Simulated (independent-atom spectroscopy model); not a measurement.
## X-ray reflectivity of Bi₂Se₃ / Al / Al₂O₃

Simulated: specular X-ray reflectivity by Parratt recursion with Névot-Croce roughness and Henke factors; no beam divergence or background; θ is the grazing angle of incidence, not 2θ. Photon energy 17479.3 eV; layers from the top.

```tsv
layer	density (g/cm³)	thickness (nm)	roughness of its top (nm)
Bi₂Se₃	6.3	13.9	0.63
Al	2.32	9.97	0.66
Al₂O₃	3.95	substrate	0.22
```

(θ (°), log₁₀ R): (0.070, -0.05), (0.090, -0.07), (0.110, -0.11), (0.130, -0.11), (0.150, -0.31), (0.170, -0.70), (0.190, -1.51), (0.210, -1.77), (0.230, -1.93), (0.250, -1.92), (0.270, -1.79), (0.290, -1.95), (0.310, -2.58), (0.330, -3.79), (0.350, -2.67), (0.370, -2.56), (0.390, -2.80), (0.410, -3.08), (0.430, -3.10), (0.450, -3.30), (0.470, -4.21), (0.490, -3.87), (0.510, -3.28), (0.530, -3.24), (0.550, -3.57), (0.570, -4.40), (0.590, -4.38), (0.610, -4.15), (0.630, -4.54), (0.650, -4.68), (0.670, -4.10), (0.690, -3.98), (0.710, -4.26), (0.730, -5.31), (0.750, -5.09), (0.770, -4.56), (0.790, -4.70), (0.810, -5.44), (0.830, -5.28), (0.850, -4.83), (0.870, -4.93), (0.890, -5.63), (0.910, -5.63), (0.930, -5.05), (0.950, -5.03), (0.970, -5.48), (0.990, -7.09), (1.010, -5.73), (1.030, -5.53), (1.050, -5.88), (1.070, -6.36), (1.090, -5.72), (1.110, -5.53), (1.130, -5.72), (1.150, -6.21), (1.170, -6.18), (1.190, -5.94), (1.210, -6.05), (1.230, -6.45), (1.250, -6.40)

The reflectivity stays below one half from 0.15° on. Away from its ends the grid shows 12 minima deeper than 0.02 in log₁₀ R, and log₁₀ R is -6.4 at 1.25°.
